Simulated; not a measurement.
**Calculated with an electronic-structure code: La2FeAs2O2, settings compared**

Run with:

```bash
dft run input.yaml --threads 1 --pin off --max-ram 2560MiB --backend cpu --events-out ev --progress --plain --runs-dir out
```

The input file (plane waves):

```yaml
crystal:
  lattice:
    - [4.156208, 0.096402, -0.039987]
    - [0.096402, 4.128732, -0.132387]
    - [-0.086616, -0.286764, 8.944085]
  atoms:
    - { symbol: La, position: [0.222006, 0.254179, 0.142155] }
    - { symbol: La, position: [0.739026, 0.736335, 0.841344] }
    - { symbol: Fe, position: [0.738681, 0.236843, 0.509842], spin: 2.4 }
    - { symbol: As, position: [0.301109, 0.242142, 0.648404] }
    - { symbol: As, position: [0.759292, 0.729416, 0.34132] }
    - { symbol: O, position: [0.716232, 0.243701, 0.003507] }
    - { symbol: O, position: [0.27663, 0.706896, 0.991287] }
kpoints:
  mp_grid: { grid: [4, 5, 2], shift: [0.0, 0.5, 0.5] }
magnetization:
  spin_polarized: true
scf:
  occupations: { method: cold, width: 0.0328 }
hamiltonian:
  pseudopotentials: { kind: paw }
  xc: pbesol
  hubbard:
    projectors: all-electron-ortho-atomic
    sites: [{ species: Fe, l: d, u_eff: 1.14 }]
    double_counting: amf
basis:
  ecutwfc: 420
output:
  forces: true
  stress: true
  eigenvalues: true
```

Origin of the cell: a cell with a point defect, so it need not be a known compound.

Output of this run (shortened):

```
La: projections on atomic orbitals take those of the free atom [Kr 4d10] 4f0 5s2 5p6 5d1 6s2, of charge +0.00 (hamiltonian.pseudopotentials.projection_atoms); the dataset's partial waves leav […]
Fe: projections on atomic orbitals take those of the free atom [Ne] 3s2 3p6 3d6 4s2, of charge +0.00 (hamiltonian.pseudopotentials.projection_atoms); the dataset's partial waves leave at most […]
As: projections on atomic orbitals take those of the free atom [Ar] 3d10 4s2 4p3, of charge +0.00 (hamiltonian.pseudopotentials.projection_atoms); the dataset's partial waves leave at most 1. […]
O: projections on atomic orbitals take those of the free atom [He] 2s2 2p4, of charge +0.00 (hamiltonian.pseudopotentials.projection_atoms); the dataset's partial waves leave at most 1.9e-8 o […]
Pseudopotentials: kind: paw
Pseudopotential: La, paw, valence charge 11, recommended cutoff 420 eV (normal), La.paw
Pseudopotential: Fe, paw, valence charge 16, recommended cutoff 420 eV (normal), Fe.paw
Pseudopotential: As, paw, valence charge 15, recommended cutoff 420 eV (normal), As.paw
Pseudopotential: O, paw, valence charge 6, recommended cutoff 420 eV (normal), O.paw
Functional definition: PBEsol
  exchange = pbesol_x
  correlation = pbesol_c
Crystal: 7 atoms, lattice volume = 153.226 Å³
Basis set: ecut = 420 eV, 2985 PW (Γ), exchange–correlation on 60×60×120 points (8 copies of the dense FFT grid, shifted against one another)
[… 18 lines left out …]
Initial density: superposition of atomic densities (chi_scale 0.1, normalization cell, long waves kept (reshape's long-wave potential 0.63 eV rms))
Starting moments: Σ|m| = 2.4 μB on 1 of 7 sites
Functional: x = pbesol(κ = 0.804, μ = 0.123457), c = pbesol(β = 0.046)
SCF iter   1: F=—  HF=-27528.543525 eV  Δρ=9.61e-2  dr2=5.94e1  dr2_m=1.66e0  M=1.128 μB ∫|m|=1.428 μB  defer=1
SCF iter   2: F=—  HF=-27528.940457 eV  S|Δr|=    0.00e0  Δρ=1.05e-1  dr2=4.48e1  dr2_m=7.74e-1  M=3.436 μB ∫|m|=3.519 μB  defer=155
SCF iter   3: F=—  HF=-27525.690665 eV  S|Δr|=    0.00e0  Δρ=3.19e-2  dr2=2.98e0  dr2_m=5.10e-1  M=2.152 μB ∫|m|=2.462 μB  defer=166
SCF iter   4: F=—  HF=-27525.696611 eV  S|Δr|=    0.00e0  Δρ=1.22e-2  dr2=8.66e-1  dr2_m=1.26e-2  M=2.699 μB ∫|m|=2.915 μB  defer=165
SCF iter   5: F=—  HF=-27525.887381 eV  S|Δr|=    0.00e0  Δρ=5.07e-2  dr2=7.03e0  dr2_m=6.63e-1  M=1.718 μB ∫|m|=2.110 μB  defer=183
[… 18 lines left out …]
SCF iter  24: F=—  HF=-27525.724533 eV  S|Δr|=    0.00e0  Δρ=5.30e-6  dr2=1.60e-7  dr2_m=3.20e-9  M=2.659 μB ∫|m|=2.905 μB  defer=177
SCF iter  25: F=-27525.724533 eV  HF=-27525.724533 eV  S|Δr|=    0.00e0  Δρ=5.26e-6  dr2=9.36e-8  dr2_m=4.09e-9  M=2.659 μB ∫|m|=2.905 μB
SCF iter  26: F=-27525.724533 eV  HF=-27525.724533 eV  S|Δr|=    0.00e0  Δρ=3.06e-6  dr2=2.82e-8  dr2_m=1.65e-9  M=2.659 μB ∫|m|=2.905 μB
SCF iter  27: F=-27525.724528 eV  HF=-27525.724534 eV  S|Δr|=    0.00e0  Δρ=3.61e-5  dr2=6.13e-6  dr2_m=1.06e-7  M=2.659 μB ∫|m|=2.904 μB  κ⁻¹=1.0e0(r=1)
SCF iter  28: F=-27525.724533 eV  HF=-27525.724533 eV  S|Δr|=    0.00e0  Δρ=9.21e-7  dr2=9.95e-9  dr2_m=1.92e-10  M=2.659 μB ∫|m|=2.905 μB
SCF 1 converged in 28 iterations: F = -27525.724533 eV  dr2 = 9.95e-9
this state was not tested for a lower state beside it, because cold or Methfessel-Paxton smearing, or corrected tetrahedra, fill the levels in a way that the test cannot read (fill_not_monotonic; see scf.lower_state_search)
SCF converged after 28 iterations
an eigenvalue changed by more than its tolerance at an iteration that met the thresholds in force, so the SCF went on 2 times, its first undamped step at iteration 26: the last check found none over its tolerance
Magnetization: 2.6588 μB (41.3294 up, 38.6706 down)
Absolute magnetization: 2.9075 μB (∫|ρ↑−ρ↓|, with the PAW one-centre terms)
Spin contamination: 0.2232 ħ² per cell (⟨S²⟩ above its minimum at these occupations)
Per-site moments (μB) at R_I (Å): [(0.009382, 0.989167), (0.011467, 0.981133), (2.349459, 0.915972), (-0.020527, 0.915972), (-0.027798, 1.032055), (-0.005571, 0.997731), (0.003835, 0.981133)]
Free energy (F): -27525.724533 eV
Harris-Foulkes:  -27525.724533 eV  (|F-HF|=8.79e-9)
Internal energy: -27525.726070 eV  (E = F + TS)
E sigma→0 (E₀):  -27525.725046 eV
Entropy (-TS):   0.001537 eV (0.220 meV/atom)
Fermi energy:    9.145409 eV
--- Per-component energies (eV) ---
  E_band       = -942.211025
  E_kinetic    = 1275.611596
  E_local      = -8703.537399  (includes V_loc(G=0)·N_el)
  E_nonlocal   = -819.930588
  E_hartree    = 4065.472792
  E_xc         = -690.955265
  E_vxc        = -783.485196  (∫ρ·V_xc dr)
  E_hubbard    = -0.098626  (on-site DFT+U / exact-exchange correction)
  E_vhub       = -0.197252  (the Hubbard potential's part of the band-sum identity)
  E_paw        = -15885.995051  (= ΣΔE_a)
  E_vpaw       = -41.626138  (= ΣTr[D̂ρ^β])
[… 11 lines left out …]
  atom   4  As    -1.405754    -0.141896    -0.812172
  atom   5  As    -0.321002     0.261517     1.629009
  atom   6  O      1.031625    -0.617839    -0.339020
  atom   7  O     -1.181357     0.902252    -0.284342
  max |Σ_I F_I| component: 8.03e-6 eV/Å
--- Stress (GPa, compression-positive) ---
       -8.036256      -1.966416       0.219668
       -1.966414      -9.103805       1.684132
        0.219679       1.684144     -11.182394
  P = ⅓ Tr σ = -9.4408 GPa (-94.408 kbar)
Occupation matrices written to <dir>
```

The same input was run again with these changes:

1. `kpoints.mp_grid.grid` [4, 5, 2] → [5, 6, 2]
2. `scf.mixing.preconditioner` default → ldos
3. `scf.occupations` misspelt as Occupations; `scf.max_iter` default → 50

```tsv
run	end	SCF iterations	P (GPa)	max force component (eV/Å)	moment (μB)	ΔE(σ→0) (meV/atom)
base	converged	28	-9.44	2.532	2.66	0
1	converged	35	-9.56	2.482	2.62	0.77
2	converged	30	-9.44	2.532	2.66	0.00
3	input refused	0	–	–	–	–
```

Energies are compared only where functional, datasets, charge and starting cell are the same.

Caveats of the base run: no spin-orbit coupling, though heavy elements are present; one start, so the magnetic state may not be the lowest; the k mesh is coarse if the cell is a metal.

Time of the base run: 150 s of wall time on 1 CPU thread(s) of a shared host, from the program's own first density.
